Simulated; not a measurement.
Crystals of one structure type (Cu3Au type), relaxed and computed with plane-wave PAW PBEsol.

| crystal | a (Å) | ΔH_f (eV/atom) | B₀ by P(V) fit (GPa) | highest Γ mode, no LO–TO term (cm⁻¹) |
|---|---|---|---|---|
| MoRu3 | 3.809 | 0.00 | 325 | 176 |
| Ru3W | ___ | ___ | ___ | ___ |
| TaW3 | 4.042 | 0.47 | 271 | 198 |
| Ir3W | 3.856 | -0.29 | 381 | 169 |
| Pt3W | 3.923 | -0.06 | 306 | 161 |

### Question
What belongs in the gaps?

### Answer

- Ru3W, a (Å): 3.817
- Ru3W, ΔH_f (eV/atom): -0.03
- Ru3W, B₀ by P(V) fit (GPa): 339
- Ru3W, highest Γ mode, no LO–TO term (cm⁻¹): 192

Constructed cells (a structure type filled with these elements, in neither database checked): MoRu3, Cu3Au type; Ru3W, Cu3Au type; TaW3, Cu3Au type; Ir3W, Cu3Au type; Pt3W, Cu3Au type. Unstable at this level: TaW3, Cu3Au type. All cells were relaxed under the symmetry of their starts (and spin orders); stability against distortions was not tested throughout. Named crystals with no word on spin ran without spin polarisation. Scalar-relativistic: spin–orbit coupling is off unless named, which matters more the heavier the elements.

Potentials: the earlier of the program's two PAW sets. The files were generated under PBE; for other functionals the program regenerates the frozen cores, and for LDA and PBEsol the local potential too.

Formation energies count from the lowest solids of the elements computed at the same level, not from gases.
